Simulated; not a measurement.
**How far is this Mg₅O from the hull?**

Theory: DFT PBE, scalar-relativistic, plane waves, PAW. Settings: cutoff 420 eV, Γ-centred meshes spaced at most about 0.3 Å⁻¹, and about 0.25 Å⁻¹ or finer for metals (2π included), Gaussian smearing. No spin polarisation.

Energies over the elements count from the elements' standard structures at the same level (O₂ as a molecule), with no fitted energy shifts.

Temperature and zero-point effects are left out.

The competitors are the elements and 2 reference phases of this chemical system (from databases or known types: MgO, MgO2), relaxed at the same level; other known phases may be missing.

The candidate was reached from: random cell.

```
Mg O
1.0
     5.66693    0.00000    0.00000
    -2.83346    4.90770    0.00000
     0.00000    0.00000    6.73442
Mg O
5 1
Direct
  0.00000 0.00000 0.71301
  0.00000 0.00000 0.28699
  0.50000 0.00000 0.00000
  0.00000 0.50000 0.00000
  0.50000 0.50000 0.00000
  0.00000 0.00000 0.00000
```

**Question.** Into what would it decompose?

**Answer.** Its formation energy is -0.090 eV/atom. The lowest competing mixture at this composition is this:

| phase | space group | source | share of atoms | ΔE_f (eV/atom) |
| --- | --- | --- | --- | --- |
| Mg | - | element | 0.6667 | -0.0019 |
| MgO | Fm-3m (No. 225) | Materials Project | 0.3333 | -2.685 |

The lowest database cell of Mg (-0.0019) lies slightly below the reference, hence the non-zero entry.

The mixture lies at -0.896 eV/atom, and the candidate lies 0.81 eV/atom above it. The candidate matches no cell in the subsets of the Crystallography Open Database and the Materials Project at hand. A phase this far over the hull is unlikely to be made.
